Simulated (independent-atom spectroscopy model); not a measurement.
**X-ray reflectivity of SrTiO₃ / Si**

Simulated: specular X-ray reflectivity by Parratt recursion with Névot-Croce roughness and Henke factors; no beam divergence or background; θ is the grazing angle of incidence, not 2θ. Photon energy 8047.8 eV; layers from the top.

```tsv
layer	density (g/cm³)	thickness (nm)	roughness of its top (nm)
SrTiO₃	4.6	13.7	0.93
Si	2.33	substrate	0.57
```

(θ (°), log₁₀ R): (0.100, -0.01), (0.150, -0.02), (0.200, -0.04), (0.250, -0.12), (0.300, -0.32), (0.350, -0.76), (0.400, -1.57), (0.450, -2.34), (0.500, -2.00), (0.550, -1.98), (0.600, -2.22), (0.650, -2.73), (0.700, -3.59), (0.750, -3.38), (0.800, -3.07), (0.850, -3.06), (0.900, -3.29), (0.950, -3.79), (1.000, -4.92), (1.050, -4.48), (1.100, -4.02), (1.150, -3.96), (1.200, -4.13), (1.250, -4.56), (1.300, -5.59), (1.350, -5.65), (1.400, -4.95), (1.450, -4.80), (1.500, -4.91), (1.550, -5.23), (1.600, -5.83), (1.650, -6.26), (1.700, -5.81), (1.750, -5.62), (1.800, -5.66), (1.850, -5.87), (1.900, -6.23), (1.950, -6.55), (2.000, -6.50), (2.050, -6.38)

The reflectivity stays below one half from 0.3° on. Away from its ends the grid shows 6 minima deeper than 0.02 in log₁₀ R, and log₁₀ R is -6.4 at 2.05°.
